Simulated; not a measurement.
A run. Input:

Input:
```yaml
crystal:
  lattice:
    - [3.7057901906, 0.0, 0.0]
    - [0.0, 3.7057901906, 0.0]
    - [0.0, 0.0, 6.1129205922]
  atoms:
    - { symbol: Li, position: [0.0, 0.5, 0.6682116987] }
    - { symbol: Li, position: [0.5, 0.0, 0.3317883013] }
    - { symbol: Co, position: [0.5, 0.5, 0.0] }
    - { symbol: Co, position: [0.0, 0.0, 0.0] }
    - { symbol: As, position: [0.5, 0.0, 0.770986714] }
    - { symbol: As, position: [0.0, 0.5, 0.229013286] }
kpoints:
  mp_grid: { grid: [11, 11, 7] }
  band_path:
    path:
      - [[0.0, 0.0, 0.0], [0.0, 0.5, 0.0], [0.5, 0.5, 0.0], [0.0, 0.0, 0.0], [0.0, 0.0, 0.5], [0.0, 0.5, 0.5], [0.5, 0.5, 0.5], [0.0, 0.0, 0.5]]  # Γ-X-M-Γ-Z-R-A-Z
      - [[0.0, 0.5, 0.0], [0.0, 0.5, 0.5]]  # X-R
      - [[0.5, 0.5, 0.0], [0.5, 0.5, 0.5]]  # M-A
    npoints: 12
hamiltonian:
  xc: r2scan
  pseudopotentials: { kind: paw }
scf:
  n_extra_bands: 12
  convergence: { dr2_threshold: 0.0000000001 }
  occupations: { method: gaussian, width: 0.05 }
checkpoint: { write: metal.run }
output:
  forces: true
  stress: true
  eigenvalues: true
  cutoff_correction: 700 eV
  dos:
    e_range: [-15.0, 12.0]
    de: 0.05
    nscf_kmesh: { grid: [17, 17, 10] }
    projected: { site_lists: { cell: [As, Co, Li] } }
```

Output (shortened):

```
Pseudopotential: Li, paw, valence charge 3
Pseudopotential: Co, paw, valence charge 17
Pseudopotential: As, paw, valence charge 15
Functional definition: r2SCAN
Crystal: 6 atoms, lattice volume = 83.948 Å³
Basis set: ecut = 500 eV, 2119 PW (Γ), exchange–correlation on 120×120×180 points (64 copies of the dense FFT grid, shifted against one another)
Bands: 47, of which v1, the nominal top of the filled ones, is band 35 counted from 1 (34 counted from 0)
Symmetry: 16 space group operations
Space group: P4/nmm (ITA 129), of the structure as read, at distance tolerance 4.4e-5 Å
k-points: 84 of 847
SCF iter   1: F=—  HF=-20405.145603 eV  |F-HF|=—  |Δ(HF+E_count)|=         —  Δρ=9.12e-3  dr2=4.20e-2  dr2_τ=8.52e-2  ethr=1.77e-3  ⟨swp⟩=6.0  Hψ=14970  notcnv=0  defer=23
preconditioner: auto → LDOS
SCF iter   2: F=—  HF=-20405.319393 eV  |F-HF|=—  |Δ(HF+E_count)|=   1.74e-1  Δρ=8.69e-3  dr2=7.60e-2  dr2_τ=1.08e-3  ethr=6.00e-5  ⟨swp⟩=2.2  Hψ=8116  notcnv=0  defer=438
SCF iter   3: F=—  HF=-20405.310577 eV  |F-HF|=—  |Δ(HF+E_count)|=   8.82e-3  Δρ=1.43e-3  dr2=6.25e-3  dr2_τ=5.72e-4  ethr=6.00e-5  ⟨swp⟩=2.0  Hψ=6180  notcnv=0  defer=438
SCF iter   4: F=—  HF=-20405.311554 eV  |F-HF|=—  |Δ(HF+E_count)|=   9.77e-4  Δρ=4.17e-3  dr2=8.76e-3  dr2_τ=1.91e-4  ethr=8.93e-6  ⟨swp⟩=2.0  Hψ=6835  notcnv=0  defer=438
SCF iter   5: F=—  HF=-20405.310132 eV  |F-HF|=—  |Δ(HF+E_count)|=   1.42e-3  Δρ=1.19e-3  dr2=6.50e-4  dr2_τ=7.32e-6  ethr=8.93e-6  ⟨swp⟩=2.7  Hψ=6456  notcnv=0  defer=438
SCF iter   6: F=—  HF=-20405.310039 eV  |F-HF|=—  |Δ(HF+E_count)|=   9.23e-5  Δρ=1.18e-4  dr2=1.97e-5  dr2_τ=1.39e-6  ethr=9.29e-7  ⟨swp⟩=2.2  Hψ=4893  notcnv=0  defer=438
SCF iter   7: F=—  HF=-20405.310062 eV  |F-HF|=—  |Δ(HF+E_count)|=   2.28e-5  Δρ=4.18e-5  dr2=1.70e-6  dr2_τ=2.08e-8  ethr=2.82e-8  ⟨swp⟩=2.0  Hψ=5449  notcnv=0  defer=438
SCF iter   8: F=—  HF=-20405.310063 eV  |F-HF|=—  |Δ(HF+E_count)|=   5.18e-7  Δρ=6.75e-6  dr2=3.26e-8  dr2_τ=3.41e-9  ethr=2.43e-9  ⟨swp⟩=2.0  Hψ=4779  notcnv=0  defer=438
SCF iter  11: F=-20405.310063 eV  HF=-20405.310063 eV  |F-HF|=3.64e-12  |Δ(HF+E_count)|=  1.31e-10  Δρ=1.23e-7  dr2=6.20e-12  dr2_τ=5.63e-13  ethr=1.00e-12  ⟨swp⟩=9.5  Hψ=18312  notcnv=0
SCF 1 converged in 11 iterations: F = -20405.310063 eV  dr2 = 6.20e-12
NSCF: frozen V_eff on 111 k-points
NSCF: frozen V_eff on 270 k-points
SCF converged after 11 iterations
Free energy (F): -20405.310063 eV
Harris-Foulkes:  -20405.310063 eV  (|F-HF|=3.64e-12)
Internal energy: -20405.306253 eV  (E = F + TS)
E sigma→0 (E₀):  -20405.308158 eV
Entropy (-TS):   -0.003810 eV (-0.635 meV/atom)
Estimated correction to a cutoff of 700 eV: -0.004781 eV
Fermi energy:    11.305819 eV
--- Per-component energies (eV) ---
  E_band       = -1373.896885
  E_kinetic    = 1168.089152
  E_local      = -13675.903076  (includes V_loc(G=0)·N_el)
  E_nonlocal   = -485.263813
  E_hartree    = 6430.730170
  E_xc         = -487.255798
  E_vxc        = -662.858980  (∫ρ·V_xc dr)
  E_paw        = -6793.794090  (= ΣΔE_a)
  E_vpaw       = -619.967591  (= ΣTr[D̂ρ^β])
  E_aug_tail   = -0.000141  (compensation charges beyond the density's cutoff)
  E_vtau       = 40.547394  (kinetic-family band-sum trace: ∫τ·v_τ [+ j·A + Jᵃ·Aᵃ] dr)
  E_ewald      = -6558.403427
  E_core_change = -3.505228  (= ΣΔE_core)
  E_smearing   = -0.003810  (= −TS)
  E_closure    = 0.000000  (closes the sum)
  Σ components = -20405.310063   (vs F -20405.310063, Δ=0.00e0)
  [band-id]    e_kinetic+e_local+e_nonlocal+2·e_hartree+e_vxc+e_vpaw+e_augmentation_tail+e_vtau = -1373.896717   (vs E_band -1373.896885, Δ=1.68e-4)
--- Forces (eV/Å), atoms counted from 1 ---
  atom   1  Li     0.00000000     0.00000000    -0.00115225
  atom   2  Li     0.00000000     0.00000000     0.00115225
  atom   3  Co     0.00000000     0.00000000     0.00000000
  atom   4  Co     0.00000000     0.00000000     0.00000000
  atom   5  As     0.00000000     0.00000000    -0.00113712
  atom   6  As     0.00000000     0.00000000     0.00113712
  max |Σ_I F_I| component: 1.32e-17 eV/Å
--- Stress (GPa, compression-positive) ---
       -0.001941       0.000000       0.000000
        0.000000      -0.001941       0.000000
        0.000000       0.000000       0.001899
  P = ⅓ Tr σ = -0.0007 GPa (-0.007 kbar)
--- Band table (eV; the first three rows and the last of 84) ---
  k-point 0: bands = ["-87.2416", "-87.2222", "-49.1901", "-49.1901", "-49.0921", "-49.0921", "-49.0173", "-48.9944", "-36.5733", "-36.5684", "-25.2068", "-25.2043", "-25.1962", "-25.1951", "-25.1808", "-25.1808", "-25.1799", "-25.1799", "-25.1625", …
  k-point 1: bands = ["-87.2416", "-87.2222", "-49.1901", "-49.1901", "-49.0921", "-49.0921", "-49.0173", "-48.9944", "-36.5733", "-36.5684", "-25.2068", "-25.2044", "-25.1962", "-25.1951", "-25.1807", "-25.1807", "-25.1799", "-25.1799", "-25.1626", …
  k-point 2: bands = ["-87.2416", "-87.2222", "-49.1901", "-49.1901", "-49.0921", "-49.0921", "-49.0173", "-48.9944", "-36.5732", "-36.5684", "-25.2068", "-25.2044", "-25.1962", "-25.1951", "-25.1806", "-25.1806", "-25.1801", "-25.1801", "-25.1627", …
  k-point 83: bands = ["-87.2320", "-87.2316", "-49.2026", "-49.2006", "-49.0848", "-49.0828", "-49.0056", "-49.0052", "-36.5695", "-36.5694", "-25.2001", "-25.2000", "-25.1973", "-25.1972", "-25.1831", "-25.1831", "-25.1804", "-25.1804", "-25.1600", …
```

Cost: about 80 core-seconds (a rough figure) on shared cores.

The first step of the workflow began from a Materials Project structure, measured or hypothetical; the Crystallography Open Database copy checked does not list it. Whether it is the stable phase at ambient conditions was not checked. The r²SCAN relaxation kept the symmetry of its start; whether a distortion lowers the energy is not shown. No spin polarisation was allowed. Spin–orbit coupling is left out wherever it is not named.

Potentials: the later of the program's two PAW sets.

The program is a plane-wave DFT code.
